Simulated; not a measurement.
TePt₃ and its competing phases

Computed with an electronic-structure code, DFT PBE, scalar-relativistic, plane waves, PAW. Settings: cutoff 420 eV, Γ-centred meshes spaced at most about 0.3 Å⁻¹, and about 0.25 Å⁻¹ or finer for metals (2π included), Gaussian smearing. No spin polarisation.

Energies over the elements count from the elements' standard structures at the same level, with no fitted energy shifts.

All energies are static (0 K, no zero-point motion). No dispersion correction is applied, so the spacing and binding between layers, chains or molecules are poorly described (TePt R-3m). These runs have no spin–orbit coupling, which can matter for Pt and Te. The reference form of Te is held partly by dispersion forces, which this level lacks.

The competitors are the elements and 4 reference phases of this chemical system (from databases or known types: Te2Pt, Te3Pt2, Te4Pt3, TePt), relaxed at the same level; other known phases may be missing.

The candidate was reached from: LaNd3 type (P6_3/mmc).

```cif
data_structure
_symmetry_space_group_name_H-M 'P 1'
_symmetry_Int_Tables_number 1
_cell_length_a 5.6943
_cell_length_b 5.6943
_cell_length_c 5.0063
_cell_angle_alpha 90.000
_cell_angle_beta 90.000
_cell_angle_gamma 120.000
_cell_volume 140.58
loop_
_atom_site_label
_atom_site_type_symbol
_atom_site_fract_x
_atom_site_fract_y
_atom_site_fract_z
_atom_site_occupancy
Te1 Te 0.33333 0.66667 0.25000 1
Te2 Te 0.66667 0.33333 0.75000 1
Pt1 Pt 0.83553 0.67107 0.25000 1
Pt2 Pt 0.16447 0.83553 0.75000 1
Pt3 Pt 0.32893 0.16447 0.25000 1
Pt4 Pt 0.16447 0.32893 0.75000 1
Pt5 Pt 0.83553 0.16447 0.25000 1
Pt6 Pt 0.67107 0.83553 0.75000 1
```

**Question.** Where does it stand against these competitors?

**Answer.** Not stable. Its formation energy is 0.118 eV/atom. The lowest competing mixture at this composition is this:

```json
{"phase": "Pt", "space group": "-", "source": "element", "share of atoms": "0.5000", "ΔE_f (eV/atom)": "0.000"}
{"phase": "TePt", "space group": "R-3m (No. 166)", "source": "Materials Project", "share of atoms": "0.5000", "ΔE_f (eV/atom)": "-0.334"}
```

The mixture lies at -0.167 eV/atom, and the candidate lies 0.29 eV/atom above it. The candidate matches no cell in the subsets of the Crystallography Open Database and the Materials Project at hand. A phase this far over the hull is unlikely to be made. It has the Ni3Sn (D0_19) type.
